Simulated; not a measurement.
BaMnO₃:
```xyz
10
Lattice="5.7127 0.0000 0.0000 -2.8563 4.9473 0.0000 0.0000 0.0000 4.8045" Properties=species:S:1:pos:R:3 pbc="T T T"
Ba     2.8563     1.6491     3.4592
Ba     0.0000     3.2982     1.0569
Mn     0.0000     0.0000     2.2536
Mn     0.0000     0.0000     4.6558
O     -1.5853     4.2135     3.4545
O      1.2710     0.7338     1.0523
O      0.0000     1.4677     3.4545
O      4.4416     0.7338     1.0523
O      1.5853     4.2135     3.4545
O      2.8563     3.4797     1.0523
```
The run is spin-polarised; directions of the spins, atom by atom: 0 0 ↑ ↓ 0 0 0 0 0 0.

Relaxed with r²SCAN.

Q: Give the Bader charges and basin volumes of the independent atoms, r²SCAN in a plane-wave PAW code.

A: 

```csv
atom,Bader charge (e),Bader volume (Å³)
Ba1,+1.65,22.8
Mn3,+1.88,6.5
O5,-1.17,12.8
```

Space group P6_3mc (polar), with the relaxed atoms very close to the centrosymmetric P6_3/mmc. The first step of the workflow began from a Materials Project structure, measured or hypothetical; the Crystallography Open Database files this formula in space group No. 194, but the cells were not matched. Whether it is the stable phase at ambient conditions was not checked. Symmetry was held in the r²SCAN relaxation, as lowered by the spin order; its stability against distortions is not shown here. Spin order of the final state: antiferromagnetic, chosen from 5 collinear starts compared on coarse meshes (ties went to the first, and starts can fall back to one state), not a proven ground state. Other orbital occupations within this spin state were not tried. No Hubbard U is applied. Spin–orbit coupling is left out wherever it is not named.

Potentials: the later of the program's two PAW sets.
